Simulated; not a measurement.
An input:

Input:
```yaml
crystal:
  lattice:
    - [4.0720769833, 0.0, 0.0]
    - [0.0, 4.0720769833, 0.0]
    - [0.0, 0.0, 4.0720769833]
  atoms:
    - { symbol: Sc, position: [0.0, 0.0, 0.0] }
    - { symbol: Al, position: [0.5, 0.0, 0.5] }
    - { symbol: Al, position: [0.0, 0.5, 0.5] }
    - { symbol: Al, position: [0.5, 0.5, 0.0] }
kpoints:
  mp_grid: { grid: [10, 10, 10] }
basis: { xc_grid: 2 }
hamiltonian:
  xc: pbesol
  pseudopotentials: { paw: { folder: ./paw }, kind: paw }
scf:
  occupations: { method: gaussian, width: 0.1 }
relax:
  f_tol: 0.002
  max_steps: 60
  cell: { stress_tol: 0.015 }
output: { eigenvalues: true }
```

Question: How many symmetry operations and irreducible k-points will the run report?

Answer: 48 operations, 56 of 1000 k-points.

Question: With a cutoff of 420 eV, how many plane waves at Γ?

Answer: 1357.

It took around 14 core-seconds (rough) on shared server cores.

Space group Pm-3m (Cu3Au type). The cell was relaxed with PBEsol under the symmetry of its start. The run is not spin-polarised.

Potentials: the earlier of the program's two PAW sets. The files were generated under PBE; for other functionals the program regenerates the frozen cores, and for LDA and PBEsol the local potential too.

The program is a plane-wave DFT code.
